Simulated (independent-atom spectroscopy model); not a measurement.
**X-ray reflectivity of B₄C / Al₂O₃ / Si**

Calculated: specular X-ray reflectivity by Parratt recursion with Névot-Croce roughness and Henke factors; no beam divergence or background; θ is the grazing angle of incidence, not 2θ. Photon energy 8047.8 eV; layers from the top.

| layer | density (g/cm³) | thickness (nm) | roughness of its top (nm) |
| --- | --- | --- | --- |
| B₄C | 2.19 | 22.7 | 1 |
| Al₂O₃ | 3.63 | 1.89 | 0.14 |
| Si | 2.33 | substrate | 0.44 |

| θ (°) | log₁₀ R |
| --- | --- |
| 0.09 | 0.00 |
| 0.13 | 0.00 |
| 0.17 | 0.00 |
| 0.21 | -0.01 |
| 0.25 | -1.93 |
| 0.29 | -1.18 |
| 0.33 | -1.50 |
| 0.37 | -2.72 |
| 0.41 | -2.43 |
| 0.45 | -2.04 |
| 0.49 | -2.25 |
| 0.53 | -3.13 |
| 0.57 | -3.32 |
| 0.61 | -2.67 |
| 0.65 | -2.68 |
| 0.69 | -3.14 |
| 0.73 | -3.91 |
| 0.77 | -3.27 |
| 0.81 | -3.08 |
| 0.85 | -3.27 |
| 0.89 | -3.79 |
| 0.93 | -3.84 |
| 0.97 | -3.52 |
| 1.01 | -3.52 |
| 1.05 | -3.80 |
| 1.09 | -4.12 |
| 1.13 | -3.99 |
| 1.17 | -3.87 |
| 1.21 | -3.97 |
| 1.25 | -4.23 |
| 1.29 | -4.36 |
| 1.33 | -4.26 |
| 1.37 | -4.25 |
| 1.41 | -4.40 |
| 1.45 | -4.59 |
| 1.49 | -4.64 |
| 1.53 | -4.61 |
| 1.57 | -4.66 |
| 1.61 | -4.81 |
| 1.65 | -4.96 |

The reflectivity stays below one half from 0.25° on. Away from its ends the grid shows 8 minima deeper than 0.02 in log₁₀ R, and log₁₀ R is -5.0 at 1.65°.
